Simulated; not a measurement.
Question: CsHgF₃ (cubic perovskite, Pm-3m) is relaxed with DFT-PBEsol with PAW potentials. What lattice parameters of the conventional cell result?

Answer: a = 4.571 Å.

Question: Is it a metal or does it have a gap at this level?

Answer: A gap of 0.53 eV, indirect.

The first step of the workflow began from a Materials Project structure, measured or hypothetical; the Crystallography Open Database files this formula in space group No. 221, but the cells were not matched. Whether it is the stable phase at ambient conditions was not checked. The cell was relaxed with PBEsol under the symmetry of its start; its stability against distortions is not shown here. Scalar-relativistic: spin–orbit coupling is off unless named, which matters more the heavier the elements.

Potentials: the later of the program's two PAW sets.
